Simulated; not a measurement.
RbPdBr3: what symmetry allows forces and stress to be

```
Rb Pd Br
1.0
     5.31658    0.00000   -0.08129
     0.00000    5.46584    0.00000
    -0.08533    0.00000    5.28631
Rb Pd Br
1 1 3
Direct
  0.99582 0.00000 0.99863
  0.48535 0.50000 0.49300
  0.48669 0.00000 0.50085
  0.99192 0.50000 0.50214
  0.48022 0.50000 0.99537
```

Level of theory: DFT PBE, scalar-relativistic, plane waves, PAW.

Plane waves to 420 eV, a k mesh through Γ of 8×8×8 on the computed 5-atom cell and Gaussian smearing (0.10 eV); no spin polarisation.

This distorted cell has space group Pm, with 2 operations.

Question: Without a calculation: in which directions can each atom feel a force?

Answer: A force must be left unchanged by every operation that keeps its atom in place, so it lies in the space that those operations leave fixed. Atoms that the group maps onto each other feel forces of one size.
```json
{"atom": "Rb1", "site symmetry": "m", "operations at the site": "2", "equivalent to atom": "1", "allowed force (Cartesian)": "in the plane normal to (0.00, 1.00, 0.00)"}
{"atom": "Pd2", "site symmetry": "m", "operations at the site": "2", "equivalent to atom": "2", "allowed force (Cartesian)": "in the plane normal to (0.00, 1.00, 0.00)"}
{"atom": "Br3", "site symmetry": "m", "operations at the site": "2", "equivalent to atom": "3", "allowed force (Cartesian)": "in the plane normal to (0.00, 1.00, 0.00)"}
{"atom": "Br4", "site symmetry": "m", "operations at the site": "2", "equivalent to atom": "4", "allowed force (Cartesian)": "in the plane normal to (0.00, 1.00, 0.00)"}
{"atom": "Br5", "site symmetry": "m", "operations at the site": "2", "equivalent to atom": "5", "allowed force (Cartesian)": "in the plane normal to (0.00, 1.00, 0.00)"}
```

That leaves 10 independent force components of 15, tied by 2 conditions that the forces sum to zero, so 8 remain. A relaxation in this cell that keeps the symmetry moves the atoms in these directions alone.

Question: And the stress tensor?

Answer: It must be invariant under the point group, which leaves 4 independent components: yz, xy vanish.

Question: Do the computed values obey this?

Answer: Yes. Forces (eV/Å):
```
Rb1 -0.031  0.000  0.001
Pd2  0.137  0.000  0.086
Br3  0.025  0.000 -0.029
Br4 -0.184  0.000 -0.040
Br5  0.054  0.000 -0.017
```

Stress (GPa, compression positive, xx yy zz yz xz xy): -1.00 -2.14 -0.77 0.00 0.38 0.00. The program imposes the same operations on density, forces and stress, so this confirms the analysis and is no independent test of the calculation.

Run time: the PBE single point behind this (5 atoms in its input) took 34 s of wall time on one thread (processor not recorded). The program was a development build.
